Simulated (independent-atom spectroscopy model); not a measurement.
**BaYb₂S₄: microprobe k-ratios**

Material: BaYb₂S₄, density 5.332 g/cm³ (from a DFT-relaxed cell). Simulated microprobe data: single-scattering Monte Carlo (8000 tracks, Dirac elastic cross sections, Joy-Luo stopping), k-ratios against notional pure-element standards, absorption on the way out, no fluorescence or Coster-Kronig feeding. H to Be give no line.

Beam 20 keV at normal incidence, take-off angle 52.5°.

```
 line  mass share (%)  k-ratio  k / mass fraction  escaping fraction  mean depth (nm)
Ba Lα            22.5    0.199               0.89               0.85              480
Yb Lα            56.6    0.511               0.90               0.94              410
 S Kα            21.0    0.151               0.72               0.53              530
```

Run: 0.63 s of CPU time on 1 thread of Intel(R) Xeon(R) Processor @ 2.60GHz (shared host), peak memory 0.87 GiB. The time includes the standards where they had not yet been cached.
